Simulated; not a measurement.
## ¹⁷O NMR of the central transition in Si2P3RhO13

Cell: a Materials Project structure (computed, not necessarily an observed phase), taken as it stands.

Space group P321 (No. 150); a = 8.2208, c = 8.8421 Å, γ = 120.00°.

```csv
site,Wyckoff,site symmetry,x,y,z
Si1,2d,3..,0.3333,0.6667,0.5028
Si3,2d,3..,0.3333,0.6667,0.8677
P5,3f,.2.,0.2834,0.0000,0.5000
P8,3e,.2.,0.2857,0.2857,0.0000
Rh,2c,3..,0.0000,0.0000,0.7519
O13,6g,1,0.3284,0.8481,0.4314
O16,6g,1,0.3309,0.4801,0.9302
O25,6g,1,0.1424,0.9017,0.6259
O28,6g,1,0.1422,0.2423,0.1244
O37,2d,3..,0.3333,0.6667,0.6849
```

One atom of each set is listed.

All values are calculated (DFT, r2SCAN, plane waves and PAW, scalar-relativistic, 500 eV cutoff, Γ-centred 3×3×3 k-points, Fermi–Dirac smearing 0.02 eV), not measured.

¹⁷O has I = 5/2 and Q = -25.58 mb (Pyykkö 2018); at 18.8 T its Larmor frequency is ν₀ = 108.6 MHz. Only the quadrupole interaction is simulated: positions count from each site's isotropic chemical shift, and J coupling is left out, as are shift anisotropy and dipolar coupling, which fast spinning averages.

(1) What does the ¹⁷O spectrum (fast magic-angle spinning) show for each site?

Results:

(1) 

```csv
site,first shell,C_Q (MHz),η,P_Q (MHz),δ_QIS (ppm),breadth (kHz)
O13,"1 P at 1.59 Å, 1 Si at 1.64 Å, angle 134°",-7.38,0.35,7.53,-28.9,7.22
O16,"1 P at 1.57 Å, 1 Si at 1.62 Å, angle 168°",-8.66,0.04,8.67,-38.2,9.02
O25,"1 P at 1.52 Å, 1 Rh at 2.05 Å, angle 129°",-6.55,0.58,6.90,-24.3,6.11
O28,"1 P at 1.52 Å, 1 Rh at 2.05 Å, angle 128°",-6.78,0.62,7.21,-26.4,6.64
O37,"2 Si at 1.61–1.62 Å, angle 180°",-6.97,0.00,6.97,-24.7,5.76
```

δ_QIS = −(ν_Q²/30ν₀²)[I(I+1) − 3/4](1 + η²/3) × 10⁶ ppm with ν_Q = 3|C_Q|/[2I(2I−1)]; it falls as 1/B₀² in ppm, and the breadth as 1/B₀ in kHz.

An axis of threefold or higher order runs through O37, so V_zz lies along it and η is zero. At O16 V_zz points along the line of its two bonds (within 2°).

At this cell the r2SCAN pressure is -5 GPa, so with r2SCAN the cell would shrink if it were relaxed. The entry's cell may itself be off. The largest force is 0.5 eV/Å, so the atoms aren't at the calculated equilibrium and relaxing them would move these values. Without spin–orbit coupling (the program notes it for Rh) the gradients can shift by some per cent, and by up to a factor of two, as the program warns.

The run behind this (38 atoms in its input) took 2.7 min of wall time on one thread of Intel Xeon Platinum 8259CL (Skylake/Cascade Lake). Command: `dft run input.yaml --threads 1 --pin off --max-ram 2560MiB --backend cpu --events-out ev --progress --plain --runs-dir out`. The host was shared, so the time is rough. The program was a development build.
